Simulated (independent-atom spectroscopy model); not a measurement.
k-ratios are calculated against notional pure-element standards by Monte Carlo with 8000 tracks; absorption is included, secondary fluorescence is not, and H to Be give no line.

Q: At 10 keV and take-off angle 40° a compound of density 3.394 g/cm³ gives the k-ratios Cs Lα 0.389, Ti Kα 0.174, Cl Kα 0.398. It holds only these elements. What is its simplest formula?

A: The composition follows by iterating the matrix correction: CsTiCl₃, with mass fractions Cs 46.3 %, Ti 16.7 %, Cl 37.0 %. The matrix corrections, mass fraction over k-ratio, are Cs 1.19, Ti 0.96, Cl 0.93; the escaping fractions of the generated X-rays are Cs 0.96, Ti 0.97, Cl 0.92.

Run: 0.47 s of CPU time on 1 thread of Intel(R) Xeon(R) Processor @ 2.60GHz (shared host), peak memory 0.87 GiB. The time includes the standards where they had not yet been cached.
